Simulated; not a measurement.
## NbPS, vacancy hop by nudged elastic band

input.yaml:

```yaml
crystal:
  lattice:
    - [0.0, 0.0, 9.383504]
    - [6.827616, 0.0, 0.0]
    - [1.706904, 5.898203, -2.345876]
  atoms:
    - { symbol: Nb, position: [0.30802325, 0.43666833, 0.2374206] }
    - { symbol: Nb, position: [0.18484211, 0.06452407, 0.74750558] }
    - { symbol: P, position: [0.11333901, 0.24492416, -0.00158378] }
    - { symbol: P, position: [0.38589003, 0.25162181, 0.00709716] }
    - { symbol: S, position: [0.10987082, 0.39484604, 0.43061346] }
    - { symbol: S, position: [0.39602746, 0.10099576, 0.58039958] }
    - { symbol: Nb, position: [0.31367426, 0.93758709, 0.24063971] }
    - { symbol: Nb, position: [0.18881223, 0.56214702, 0.75526625] }
    - { symbol: P, position: [0.11486852, 0.75197256, -0.00177058] }
    - { symbol: P, position: [0.37915788, 0.7519159, -0.00025553] }
    - { symbol: S, position: [0.10397397, 0.89332782, 0.42690252] }
    - { symbol: Nb, position: [0.8132672, 0.43656278, 0.24499791] }
    - { symbol: Nb, position: [0.69152594, 0.06052761, 0.75618519] }
    - { symbol: P, position: [0.62015648, 0.24113389, -9.162e-05] }
    - { symbol: P, position: [0.88531308, 0.24797662, 0.00482685] }
    - { symbol: S, position: [0.60478013, 0.39303313, 0.41963365] }
    - { symbol: S, position: [0.89627844, 0.10767283, 0.57330066] }
    - { symbol: Nb, position: [0.80561125, 0.9435703, 0.24230783] }
    - { symbol: Nb, position: [0.68900128, 0.55843163, 0.75189457] }
    - { symbol: P, position: [0.61398446, 0.74887665, -0.00522233] }
    - { symbol: P, position: [0.88108969, 0.74483213, 0.00639332] }
    - { symbol: S, position: [0.60091472, 0.89379502, 0.42564246] }
    - { symbol: S, position: [0.90076613, 0.60312615, 0.57869181] }
kpoints:
  mp_grid: { grid: [2, 2, 3] }
magnetization:
  spin_polarized: false
scf:
  occupations: { method: gaussian, width: 0.1 }
hamiltonian:
  pseudopotentials: { kind: paw }
  xc: pbe
basis:
  ecutwfc: 420
neb:
  images: 5
  relax_end_points: true
  climbing: true
  f_tol: 0.05
  max_iterations: 40
  order_check: false
  final_atoms:
    - { symbol: Nb, position: [0.30802325, 0.43666833, 0.2374206] }
    - { symbol: Nb, position: [0.18484211, 0.06452407, 0.74750558] }
    - { symbol: P, position: [0.11333901, 0.24492416, -0.00158378] }
    - { symbol: P, position: [0.38589003, 0.25162181, 0.00709716] }
    - { symbol: S, position: [0.10987082, 0.39484604, 0.43061346] }
    - { symbol: S, position: [0.39602746, 0.10099576, 0.58039958] }
    - { symbol: Nb, position: [0.31367426, 0.93758709, 0.24063971] }
    - { symbol: Nb, position: [0.18881223, 0.56214702, 0.75526625] }
    - { symbol: P, position: [0.11486852, 0.75197256, -0.00177058] }
    - { symbol: P, position: [0.37915788, 0.7519159, -0.00025553] }
    - { symbol: S, position: [0.10397397, 0.89332782, 0.42690252] }
    - { symbol: Nb, position: [0.8132672, 0.43656278, 0.24499791] }
    - { symbol: Nb, position: [0.69152594, 0.06052761, 0.75618519] }
    - { symbol: P, position: [0.62015648, 0.24113389, -9.162e-05] }
    - { symbol: P, position: [0.88531308, 0.24797662, 0.00482685] }
    - { symbol: S, position: [0.60478013, 0.39303313, 0.41963365] }
    - { symbol: S, position: [0.89627844, 0.10767283, 0.57330066] }
    - { symbol: Nb, position: [0.80561125, 0.9435703, 0.24230783] }
    - { symbol: Nb, position: [0.68900128, 0.55843163, 0.75189457] }
    - { symbol: P, position: [0.61398446, 0.74887665, -0.00522233] }
    - { symbol: P, position: [0.88108969, 0.74483213, 0.00639332] }
    - { symbol: S, position: [0.39263882, 0.6038806, 0.57595506] }
    - { symbol: S, position: [0.90076613, 0.60312615, 0.57869181] }
```

The command:

```bash
dft run input.yaml --threads 4 --pin off --max-ram 8192MiB --backend cpu --events-out ev --progress --plain --runs-dir out
```

Origin of the cell: a database entry, scaled a little.

The cell is 2×2×1 cells of NbPS with one S taken out; atom 22 (S) hops into the empty site, 3.01 Å away before the end points are relaxed. All atoms were shaken by about 0.02 Å first.

Output (shortened):

```
Warning: neb: disabling space-group detection — the band's intermediate images generally break the endpoint symmetry, so no spatial operation reduces the k-mesh or symmetrises the density, ex […]
Pseudopotentials: kind: paw
Pseudopotential: Nb, paw, valence charge 13, recommended cutoff 420 eV (normal), Nb.paw
Pseudopotential: P, paw, valence charge 5, recommended cutoff 420 eV (normal), P.paw
Pseudopotential: S, paw, valence charge 6, recommended cutoff 420 eV (normal), S.paw
Functional definition: PBE
  exchange = pbe_x(kappa = kappa, mu = beta*pi^2/3)
  correlation = pbe_c(beta = beta)
parallel-image band execution: 2 concurrent image workers
NEB image 0
Crystal: 23 atoms, lattice volume = 377.880 Å³
Basis set: ecut = 420 eV, 7399 PW (Γ), exchange–correlation on 128×96×90 points (8 copies of the dense FFT grid, shifted against one another)
[… 9 lines left out …]
Initial density: superposition of atomic densities (neutral atoms: chi_scale 0, normalization atom), corrected by the library's trained network
Functional: x = pbe(κ = 0.804, μ = 0.219515), c = pbe(β = 0.066725)
SCF iter   1: F=—  HF=-48796.141858 eV  Δρ=7.36e-3  dr2=3.17e-1
SCF iter   2: F=—  HF=-48796.135172 eV  Δρ=4.10e-3  dr2=1.17e-1
SCF iter   3: F=—  HF=-48796.131879 eV  Δρ=7.15e-4  dr2=6.24e-3
[… 2 lines left out …]
SCF iter   6: F=—  HF=-48796.130945 eV  Δρ=3.04e-5  dr2=9.02e-6
SCF iter   7: F=—  HF=-48796.130830 eV  Δρ=8.61e-6  dr2=8.17e-7
SCF iter   8: F=-48796.130830 eV  HF=-48796.130830 eV  Δρ=2.74e-6  dr2=7.40e-8
NEB iter   1: max|band force component| = 2.602e0 eV/Å  barrier→ = 2.7424 eV  barrier← = 2.7424 eV  Δτ_max = 0.1690 Å  (70 SCF iters)
NEB iter   2: max|band force component| = 4.904e-1 eV/Å  barrier→ = 1.9432 eV  barrier← = 1.9432 eV  CI = image 3  Δτ_max = 0.0561 Å  (41 SCF iters)
NEB iter   3: max|band force component| = 1.508e-1 eV/Å  barrier→ = 1.8505 eV  barrier← = 1.8505 eV  CI = image 3  Δτ_max = 0.0164 Å  (35 SCF iters)
NEB iter   4: max|band force component| = 5.610e-2 eV/Å  barrier→ = 1.8414 eV  barrier← = 1.8414 eV  CI = image 3  Δτ_max = 0.0083 Å  (30 SCF iters)
NEB iter   5: max|band force component| = 4.722e-2 eV/Å  barrier→ = 1.8407 eV  barrier← = 1.8407 eV  CI = image 3  Δτ_max = 0.0000 Å  (30 SCF iters)
--- NEB band (7 images, 5 band iterations, 206 SCF iterations, 102 more in tests of the images' electronic states and relaxations of end points) ---
  forward barrier  = 1.840654 eV
  backward barrier = 1.840679 eV
  lagrangian_above_aufbau_ev (what the smearing adds, to first order; not taken off the barriers): saddle image -0.027573 eV, end points -0.033370 and -0.033458 eV
  climbing image's point = of an order that was not read
  energies are F+E_penalty+E_count in eV, relative to image 0
  image     s (Å)  Δ vs image 0  max|band force component| (eV/Å)
      0    0.0000      0.000000                                 —
      1    0.5262      0.514326                          1.752e-2
      2    1.0526      1.410627                          4.700e-2
  *   3    1.5790      1.840654                          1.305e-2
      4    2.1052      1.410820                          4.722e-2
      5    2.6314      0.514783                          1.761e-2
      6    3.1575     -0.000025                                 —
```

The converged band:

| image | path over all atoms (Å) | ΔF (eV) | S x | y | z (Å) |
| --- | --- | --- | --- | --- | --- |
| 0 | 0.00 | 0.000 | 6.78 | 2.50 | 4.63 |
| 1 | 0.53 | 0.514 | 6.56 | 2.67 | 4.30 |
| 2 | 1.05 | 1.411 | 6.30 | 2.85 | 3.90 |
| 3 | 1.58 | 1.841 | 5.97 | 2.95 | 3.52 |
| 4 | 2.11 | 1.411 | 5.63 | 3.05 | 3.13 |
| 5 | 2.63 | 0.515 | 5.37 | 3.22 | 2.73 |
| 6 | 3.16 | 0.000 | 5.15 | 3.40 | 2.41 |

Highest image (3), forces in eV/Å:

```xyz
23
Lattice="0.000 0.000 9.384 6.828 0.000 0.000 1.707 5.898 -2.346" Properties=species:S:1:pos:R:3:forces:R:3 pbc="T T T" image=3
Nb    3.484    1.443    2.409    0.001    0.005   -0.003
Nb    1.744    4.370    0.010   -0.002    0.001   -0.003
P     1.786   -0.047    1.078    0.003    0.001   -0.002
P     1.773   -0.033    3.587    0.002   -0.004   -0.002
S     3.485    2.490    0.070    0.000   -0.004    0.006
S     1.812    3.369    2.326    0.002   -0.004    0.010
Nb    6.882    1.317    2.216   -0.013    0.011    0.003
Nb    5.148    4.408   -0.132   -0.003    0.002   -0.001
P     5.127   -0.015    1.095   -0.004   -0.004   -0.003
P     5.084   -0.128    3.592    0.005    0.001    0.008
S     6.807    2.539    0.054    0.001    0.001    0.002
Nb    3.361    1.526    7.026    0.002   -0.001    0.003
Nb    1.621    4.454    4.627   -0.001   -0.005    0.003
P     1.626    0.031    5.795   -0.002    0.004    0.003
P     1.612    0.045    8.304   -0.003   -0.001    0.002
S     3.294    2.527    4.710   -0.002    0.004   -0.009
S     1.621    3.406    6.966    0.000    0.004   -0.006
Nb    6.785    1.488    7.168    0.003   -0.002    0.001
Nb    5.051    4.579    4.820    0.013   -0.010   -0.003
P     5.142    0.126    5.790   -0.005   -0.001   -0.008
P     5.099    0.013    8.286    0.004    0.004    0.003
S     5.966    2.948    3.518    0.000    0.000    0.000
S     5.126    3.358    6.982   -0.001   -0.001   -0.002
```

Barrier of this path: 1.84 eV forwards, 1.84 eV backwards, after 5 band iterations.

Caveats: no moments, though an odd count or open d shells may carry them; the k mesh is coarse if the cell is a metal; a small cell with a neutral vacancy and no spin, whose shape can make like sites unlike; the cell is held at a rescaled volume, and strain moves barriers; the hop was drawn among near neighbours and need not be the easiest path; few images and a loose tolerance, and neither the top nor the ends were tested for their order.

The run took 4.8 min on 4 threads of Intel(R) Xeon(R) Platinum 8259CL CPU @ 2.50GHz (Skylake/Cascade Lake), with other jobs on the host, peak memory 2.1 GiB, from the program's own first density.
